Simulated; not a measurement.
Q: Each is relaxed and computed with r²SCAN, without spin polarisation, in a plane-wave PAW code. Which is the only metal?
A) YCo2Ge2, I4/mmm (Y on 2a, Co on 4d, Ge on 4e)
B) K2MgH4, I4/mmm (K on 4e, Mg on 2a, H on 4c, H on 4e)
C) SiGe, Pmma (Si on 2e, Ge on 2f)
D) Cs3CoF6, Fm-3m (Cs on 8c, Cs on 4b, Co on 4a, F on 24e)

A: A, YCo2Ge2, I4/mmm (Y on 2a, Co on 4d, Ge on 4e). YCo2Ge2: metal; SiGe: gap 0.58 eV (indirect); K2MgH4: gap 4.03 eV (indirect); Cs3CoF6: gap 2.71 eV with Co³⁺ held low-spin by the lack of spin polarisation. Octahedral CoF6³⁻ is really high-spin, so this gap is not that of the true ground state. Typed or built starts, not in the databases checked: SiGe, Pmma (Si on 2e, Ge on 2f). Standing as an ambient phase not checked: YCo2Ge2, I4/mmm (Y on 2a, Co on 4d, Ge on 4e); K2MgH4, I4/mmm (K on 4e, Mg on 2a, H on 4c, H on 4e); Cs3CoF6, Fm-3m (Cs on 8c, Cs on 4b, Co on 4a, F on 24e). All cells were relaxed under the symmetry of their starts (and spin orders); stability against distortions was not tested throughout. Rows with no word on spin ran without spin polarisation. Scalar-relativistic: spin–orbit coupling is off unless named, which matters more the heavier the elements.

Potentials: the later of the program's two PAW sets.
